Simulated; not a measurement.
How far is this Ga₂O₃ from the hull?

Level of theory: DFT PBE, scalar-relativistic, plane waves, PAW. All cells share a 420 eV cutoff and Γ-centred k meshes spaced at most about 0.3 Å⁻¹ (about 0.25 or finer for metals, 2π included). No spin polarisation.

Formation energies are uncorrected and refer to the elements' standard structures at the same level (O₂ as a molecule).

Temperature and zero-point effects are left out.

The competitors are the elements and 2 reference phases of this chemical system (from databases or known types: Ga2O, Ga2O3), relaxed at the same level; other known phases may be missing.

The candidate was reached from: random cell.

```yaml
crystal:
  lattice:
    - [-2.16866, 2.16866, 3.51639]
    - [2.16866, -2.16866, 3.51639]
    - [2.16866, 2.16866, -3.51639]
  atoms:
    - { symbol: Ga, position: [0.50000, 0.00000, 0.50000] }
    - { symbol: Ga, position: [0.00000, 0.50000, 0.50000] }
    - { symbol: O, position: [0.00000, 0.00000, 0.00000] }
    - { symbol: O, position: [0.75000, 0.25000, 0.50000] }
    - { symbol: O, position: [0.25000, 0.75000, 0.50000] }
```

**Question.** Where does it stand against these competitors?

**Answer.** Not the lowest form: another structure of the same formula lies lower. Its formation energy is -0.835 eV/atom. The lowest competing phase at this composition is this:

| phase | space group | source | share of atoms | ΔE_f (eV/atom) |
| --- | --- | --- | --- | --- |
| Ga2O3 | C2/m (No. 12) | Materials Project | 1.0000 | -1.823 |

The candidate lies 0.99 eV/atom above this phase. The candidate matches no cell in the subsets of the Crystallography Open Database and the Materials Project at hand. The margin is far too high for a likely synthesis.
